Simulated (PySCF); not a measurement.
**C3H7NOSi (SMILES C1=CO[SiH2]NC1): values from several kinds of calculation**

```json
[
 {"quantity": "dipole moment", "value": "1.90 D", "level": "M06-2X/def2-TZVP, PySCF", "conditions": "[1]"},
 {"quantity": "dipole moment", "value": "1.87 D", "level": "PBE/def2-TZVP, PySCF", "conditions": "[1]"},
 {"quantity": "highest occupied level", "value": "-7.64 eV", "level": "M06-2X/def2-TZVP, PySCF", "conditions": "[1]"},
 {"quantity": "highest occupied level", "value": "-5.19 eV", "level": "PBE/def2-TZVP, PySCF", "conditions": "[1]"},
 {"quantity": "mean static polarisability", "value": "65.8 bohr³", "level": "M06-2X/def2-TZVP, PySCF", "conditions": "[1]"},
 {"quantity": "mean static polarisability", "value": "69.4 bohr³", "level": "PBE/def2-TZVP, PySCF", "conditions": "[1]"},
 {"quantity": "orbital gap", "value": "8.82 eV", "level": "M06-2X/def2-TZVP, PySCF", "conditions": "[1]"},
 {"quantity": "orbital gap", "value": "4.71 eV", "level": "PBE/def2-TZVP, PySCF", "conditions": "[1]"}
]
```

[1] gas phase, geometry B3LYP-D3(BJ)/def2-SVP.

Each value carries the errors of the level beside it; levels differ from row to row.
